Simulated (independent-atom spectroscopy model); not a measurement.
Calculated: specular X-ray reflectivity by Parratt recursion with Névot-Croce roughness and Henke factors; no beam divergence or background; θ is the grazing angle of incidence, not 2θ. Photon energy 10000 eV (λ = 1.2398 Å).

Q: A film of W lies on SiC (density 3.21 g/cm³, roughness 0.26 nm). What thickness, density and surface roughness give this curve?

| θ (°) | log₁₀ R |
| --- | --- |
| 0.1 | -0.01 |
| 0.15 | -0.02 |
| 0.2 | -0.03 |
| 0.25 | -0.04 |
| 0.3 | -0.06 |
| 0.35 | -0.09 |
| 0.4 | -0.17 |
| 0.45 | -0.52 |
| 0.5 | -1.73 |
| 0.55 | -1.11 |
| 0.6 | -1.37 |
| 0.65 | -2.56 |
| 0.7 | -2.23 |
| 0.75 | -1.87 |
| 0.8 | -2.07 |
| 0.85 | -2.91 |
| 0.9 | -3.41 |
| 0.95 | -2.59 |
| 1 | -2.55 |
| 1.05 | -2.93 |
| 1.1 | -3.98 |
| 1.15 | -3.50 |
| 1.2 | -3.11 |
| 1.25 | -3.16 |
| 1.3 | -3.55 |
| 1.35 | -4.14 |
| 1.4 | -3.82 |
| 1.45 | -3.60 |
| 1.5 | -3.68 |
| 1.55 | -3.99 |
| 1.6 | -4.28 |
| 1.65 | -4.14 |
| 1.7 | -4.03 |
| 1.75 | -4.11 |
| 1.8 | -4.32 |
| 1.85 | -4.48 |
| 1.9 | -4.45 |
| 1.95 | -4.41 |
| 2 | -4.48 |
| 2.05 | -4.62 |
| 2.1 | -4.73 |
| 2.15 | -4.75 |
| 2.2 | -4.75 |
| 2.25 | -4.81 |
| 2.3 | -4.91 |
| 2.35 | -4.99 |
| 2.4 | -5.03 |
| 2.45 | -5.07 |
| 2.5 | -5.12 |
| 2.55 | -5.19 |
| 2.6 | -5.26 |
| 2.65 | -5.31 |
| 2.7 | -5.36 |
| 2.75 | -5.41 |
| 2.8 | -5.48 |
| 2.85 | -5.54 |
| 2.9 | -5.59 |
| 2.95 | -5.64 |
| 3 | -5.70 |
| 3.05 | -5.76 |

A: The curve was made with thickness 13.8 nm, density 18.73 g/cm³ and roughness 0.72 nm. In a fit the fringe spacing fixes the thickness, the fringe contrast, and the critical angle where the film's is the higher one, the density, and the decay at high angle the roughness. Three successive clear minima on this grid, from 1.35° to 1.85°, give λ/(2Δsin θ) ≈ 14 nm without a refraction correction.
